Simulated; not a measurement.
BeSe (zinc blende), conventional cell a = b = c = 5.162 Å, α = β = γ = 90.00°. The calculation uses the primitive cell of 2 atoms, to which meshes and values per cell refer.

E(V) scan at fixed shape, V₀ the volume above. Symmetry pins the atoms to their sites.

The numbers are results of r2SCAN (plane waves to 500 eV, PAW, scalar-relativistic), not measurements. k mesh 11×11×11 (Γ-centred), Fermi-Dirac smearing 0.05 eV. Energies are smeared free energies. Compression counts positive. BeSe was relaxed with its symmetry unable to fall. ΔE is measured from the relaxed starting cell.

```csv
a (Å),ΔE (eV/atom),P (GPa)
4.9837,0.0508,10.3
5.0143,0.0343,8.2
5.0445,0.0213,6.3
5.0743,0.0117,4.5
5.1038,0.0051,2.9
5.1330,0.0012,1.4
5.1618,0.0000,0.0
5.1903,0.0011,-1.3
5.2185,0.0045,-2.4
5.2465,0.0098,-3.5
5.2741,0.0171,-4.5
5.3014,0.0260,-5.5
5.3284,0.0365,-6.3
```

Derived quantities:

```yaml
pressure_at_the_smallest_volume: 10.3 GPa
energy_cost_of_the_largest_compression: 50.8 meV/atom
energy_cost_of_the_largest_expansion: 36.5 meV/atom
Bulk modulus B₀ (third-order Birch-Murnaghan fit): 79.7 GPa
Pressure derivative B₀′ (fit): 3.9
equilibrium_volume_of_the_fit: 17.19 Å³/atom
Pressure for 5 % compression (fit): 4.5 GPa
```

The 13 points together took about 50 core-seconds (a rough figure).

(A scan under strain: stresses follow from slopes of the energy per volume, elastic moduli from its curvatures.)
